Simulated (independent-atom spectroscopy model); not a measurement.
Calculated for a thin film: kinematic factor at the mean atomic weight, Rutherford cross section in the laboratory frame with L'Ecuyer screening, area = atoms × cross section. Energy loss, isotope splitting and nuclear resonances are left out, resolution is ideal, and atoms about as light as the ion give no peak. Conditions: 2 MeV ⁴He ions, scattering angle 165°.

Q: Every element of the compound shows at least one peak. Which elements are present, and in what ratio?

```tsv
energy (keV)	relative intensity
150	0.71
732	38.9
1200	37.5
1468	22.4
1529	100.0
```

In this model the signal per atom, relative to the largest, is 0.00530 for the peak at 150, 0.0729 for the peak at 732, 0.281 for the peak at 1200, 0.673 for the peak at 1468, 1.00 for the peak at 1529.

A: Li₄VNi₃P₄O₁₆. Assignments: 150 Li, 732 O, 1200 P, 1468 V, 1529 Ni. Intensity over signal per atom gives Li 0.71/0.00530 ≈ 130, O 38.9/0.0729 ≈ 530, P 37.5/0.281 ≈ 130, V 22.4/0.673 ≈ 33, Ni 100.0/1.00 ≈ 100, in the ratio 4 : 16 : 4 : 1 : 3.
